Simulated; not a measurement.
**Calculated with an electronic-structure code: GdBRh$_{3}$, settings compared**

Run with:

```bash
dft run input.yaml --threads 1 --pin off --max-ram 2560MiB --backend cpu --events-out ev --progress --plain --runs-dir out
```

The input file (plane waves):

```yaml
crystal:
  lattice:
    - [3.925712, 0.026331, 0.010706]
    - [0.026331, 4.223294, 0.102685]
    - [0.010706, 0.102685, 4.237025]
  atoms:
    - { symbol: Rh, position: [0.016916, 0.544847, 0.516727] }
    - { symbol: Rh, position: [0.526331, 0.989156, 0.458454] }
    - { symbol: Rh, position: [0.515918, 0.546819, 0.023461] }
    - { symbol: B, position: [0.48049, 0.459635, 0.519717] }
    - { symbol: Gd, position: [0.038901, 0.994855, 0.983894], spin: 6.9 }
kpoints:
  mp_grid: { grid: [5, 4, 4], shift: [0.5, 0.5, 0.0] }
magnetization:
  spin_polarized: true
scf:
  occupations: { method: fermi_dirac }
hamiltonian:
  pseudopotentials: { kind: paw }
  xc: pbe
basis:
  ecutwfc: 420
output:
  forces: true
  stress: true
  eigenvalues: true
```

Origin of the cell: a strained cell with displaced atoms, so it need not be a known compound.

The smearing width isn't typed, so it takes its default of 0.1 eV.

Output of this run (shortened):

```
Pseudopotentials: kind: paw
Pseudopotential: Rh, paw, valence charge 17, recommended cutoff 420 eV (normal), Rh.paw
Pseudopotential: B, paw, valence charge 3, recommended cutoff 420 eV (normal), B.paw
Pseudopotential: Gd, paw, valence charge 18, recommended cutoff 420 eV (normal), Gd.paw
Functional definition: PBE
  exchange = pbe_x(kappa = kappa, mu = beta*pi^2/3)
  correlation = pbe_c(beta = beta)
Crystal: 5 atoms, lattice volume = 70.203 Å³
Basis set: ecut = 420 eV, 1367 PW (Γ), exchange–correlation on 54×60×60 points (8 copies of the dense FFT grid, shifted against one another)
Bands: 48, of which v1, the nominal top of the filled ones, is band 36 counted from 1 (35 counted from 0)
Symmetry: 1 space group operations
Space group: P1 (ITA 1), of the structure as read, at distance tolerance 4.1e-5 Å
[… 9 lines left out …]
Initial density: superposition of atomic densities (chi_scale 0.1, normalization cell, long waves kept (reshape's long-wave potential 0.00 eV rms))
Starting moments: Σ|m| = 6.9 μB on 1 of 5 sites
Functional: x = pbe(κ = 0.804, μ = 0.219515), c = pbe(β = 0.066725)
SCF iter   1: F=—  HF=-28707.593652 eV  Δρ=1.14e-1  dr2=5.01e1  dr2_m=4.47e-2  M=6.848 μB ∫|m|=6.974 μB
SCF iter   2: F=—  HF=-28700.423750 eV  Δρ=4.36e-2  dr2=6.64e0  dr2_m=5.28e-2  M=6.940 μB ∫|m|=6.954 μB  defer=11
SCF iter   3: F=—  HF=-28699.263451 eV  Δρ=1.54e-2  dr2=2.26e-1  dr2_m=4.91e-2  M=6.998 μB ∫|m|=7.005 μB  defer=54
SCF iter   4: F=—  HF=-28699.424995 eV  Δρ=1.14e-2  dr2=8.78e-2  dr2_m=2.35e-2  M=7.014 μB ∫|m|=7.022 μB  defer=68
SCF iter   5: F=—  HF=-28699.589332 eV  Δρ=4.18e-3  dr2=2.65e-2  dr2_m=2.48e-3  M=7.029 μB ∫|m|=7.055 μB  defer=73
[… 4 lines left out …]
SCF iter  10: F=—  HF=-28699.592224 eV  Δρ=1.36e-4  dr2=6.60e-5  dr2_m=1.08e-6  M=7.000 μB ∫|m|=7.111 μB  defer=74
SCF iter  11: F=—  HF=-28699.592218 eV  Δρ=4.21e-5  dr2=1.35e-6  dr2_m=5.86e-7  M=6.999 μB ∫|m|=7.112 μB  defer=74
SCF iter  12: F=—  HF=-28699.592219 eV  Δρ=1.87e-5  dr2=1.47e-7  dr2_m=1.31e-7  M=6.998 μB ∫|m|=7.113 μB  defer=74
SCF iter  13: F=—  HF=-28699.592219 eV  Δρ=1.11e-5  dr2=1.38e-7  dr2_m=2.33e-8  M=6.997 μB ∫|m|=7.114 μB  defer=74
SCF iter  14: F=-28699.592219 eV  HF=-28699.592219 eV  Δρ=4.10e-6  dr2=1.43e-8  dr2_m=3.71e-9  M=6.997 μB ∫|m|=7.114 μB
SCF 1 converged in 14 iterations: F = -28699.592219 eV  dr2 = 1.43e-8
SCF converged after 14 iterations
Magnetization: 6.9971 μB (39.4985 up, 32.5015 down)
Absolute magnetization: 7.1146 μB (∫|ρ↑−ρ↓|, with the PAW one-centre terms)
Spin contamination: 0.1943 ħ² per cell (⟨S²⟩ above its minimum at these occupations)
Per-site moments (μB) at R_I (Å): [(-0.013272, 0.763357), (-0.016461, 0.834294), (-0.020550, 0.875213), (9.236e-5, 0.763357), (6.883148, 1.091223)]
Free energy (F): -28699.592219 eV
Harris-Foulkes:  -28699.592219 eV  (|F-HF|=7.89e-9)
Internal energy: -28699.485032 eV  (E = F + TS)
E sigma→0 (E₀):  -28699.538626 eV
Entropy (-TS):   -0.107186 eV (-21.437 meV/atom)
Fermi energy:    19.726384 eV
--- Per-component energies (eV) ---
  E_band       = -211.182019
  E_kinetic    = 2191.630932
  E_local      = -6923.671170  (includes V_loc(G=0)·N_el)
  E_nonlocal   = 1369.857467
  E_hartree    = 2606.371754
  E_xc         = -937.873540
  E_vxc        = -1135.857611  (∫ρ·V_xc dr)
  E_paw        = -17292.418424  (= ΣΔE_a)
  E_vpaw       = -925.880140  (= ΣTr[D̂ρ^β])
  E_aug_tail   = 0.002643  (compensation charges beyond the density's cutoff)
  E_ewald      = -9713.384693
  E_smearing   = -0.107186  (= −TS)
  Σ components = -28699.592219   (vs F -28699.592219, Δ=0.00e0)
--- Forces (eV/Å), atoms counted from 1 ---
  atom   1  Rh    -2.468967    -0.812380    -0.426439
  atom   2  Rh    -0.028098     0.651092     1.106043
  atom   3  Rh     0.607927    -1.487235    -1.060857
  atom   4  B      2.651835    -0.107786     0.504749
  atom   5  Gd    -0.762706     1.756358    -0.123503
  max |Σ_I F_I| component: 4.90e-5 eV/Å
--- Stress (GPa, compression-positive) ---
       29.789639      -5.189886       0.022225
       -5.189886      16.061880       1.169673
        0.022225       1.169673      10.735213
  P = ⅓ Tr σ = 18.8622 GPa (188.622 kbar)
```

The same input was run again with these changes:

1. `scf.lower_state_search` default → standard; `hamiltonian.hubbard` default → { sites: [{ species: Rh, l: d, u_eff: 4.0 }], double_counting: fll }
2. `scf.lower_state_search` default → light
3. `kpoints.mp_grid.shift` [0.5, 0.5, 0.0] → [0.5, 0.5, 0.5]; `scf.n_extra_bands` default → 8
4. `kpoints.mp_grid.shift` [0.5, 0.5, 0.0] → [0.5, 0.5, 0.5]; `hamiltonian.xc` pbe → pbesol; `scf.n_extra_bands` default → 8

| run | end | SCF iterations | P (GPa) | max force component (eV/Å) | moment (μB) | ΔE(σ→0) (meV/atom) |
| --- | --- | --- | --- | --- | --- | --- |
| base | converged | 14 | 18.86 | 2.652 | 7.00 | 0 |
| 1 | converged | 59 | 20.33 | 2.396 | 6.49 | – |
| 2 | converged | 14 | 18.86 | 2.652 | 7.00 | 0.00 |
| 3 | converged | 14 | 18.86 | 2.664 | 6.97 | 1.76 |
| 4 | converged | 13 | 10.91 | 2.660 | 6.98 | – |

Energies are compared only where functional, datasets, charge and starting cell are the same.

Caveats of the base run: f shells without a U or exact exchange are poorly placed; no spin-orbit coupling, though heavy elements are present; one start, so the magnetic state may not be the lowest; the k mesh is coarse if the cell is a metal.

The base run took 51 s on 1 thread of Arm Neoverse V2, with other jobs on the host, peak memory 0.5 GiB, from the program's own first density.
